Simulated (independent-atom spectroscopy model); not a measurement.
Calculated by the mixture rule from the Elam, Ravel and Sieber tables (narrow beam). Densities come from database cells, mostly DFT-relaxed, and some compounds are hypothetical. Photon energy 17.48 keV.

Q: Order these materials by μ/ρ (cm²/g), smallest first.
A. ZrVSi (5.742 g/cm³)
B. BaTl₃Au (9.815 g/cm³)
C. V₉Ga₄Fe₃ (7.241 g/cm³)
D. SrLaGaO₄ (6.248 g/cm³)
E. Sr₂ZnS₃ (3.874 g/cm³)

A: A (17.54), C (37.51), D (50.33), E (60.14), B (105.2).
